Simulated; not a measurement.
C:
```xyz
6
Lattice="3.5564 0.0000 0.0000 -1.7782 3.0799 0.0000 0.0000 0.0000 3.3573" Properties=species:S:1:pos:R:3 pbc="T T T"
C      0.0000     1.4316     0.8393
C      0.5384     2.3641     1.9584
C     -0.5384     2.3641     3.0775
C      1.7782     1.6483     2.5179
C      1.2398     0.7158     0.2798
C      2.3166     0.7158     1.3989
```

Tensor components refer to the Cartesian frame of this cell.

Give the proper piezoelectric stress tensor with relaxed ions from PBEsol in a plane-wave PAW code.

In C/m², rows x, y, z, Voigt columns; mesh uncertainty up to 0.00.
```
 0.00   0.00   0.00  -0.10   0.00   0.00
 0.00   0.00   0.00   0.00   0.10   0.00
 0.00   0.00   0.00   0.00   0.00   0.00
```

The elastic tensor of the same run (GPa):

```
930  186  133  0.0  0.0  0.0
186  930  133  0.0  0.0  0.0
133  133  861  0.0  0.0  0.0
0.0  0.0  0.0  500  0.0  0.0
0.0  0.0  0.0  0.0  500  0.0
0.0  0.0  0.0  0.0  0.0  372
```

Convert to strain constants d = e·S.

In pC/N:
```
 0.0   0.0   0.0  -0.2   0.0   0.0
 0.0   0.0   0.0   0.0   0.2   0.0
 0.0   0.0   0.0   0.0   0.0   0.0
```

Space group P6_122. The start of the workflow was typed in or built on a structure type; neither database checked (COD, Materials Project) lists it. It is not the phase usual at ambient conditions (space group No. 194, 227). Symmetry was held in the PBEsol relaxation; phonons on a q-mesh show no instability.

Potentials: the earlier of the program's two PAW sets. The files were generated under PBE; for other functionals the program regenerates the frozen cores, and for LDA and PBEsol the local potential too.
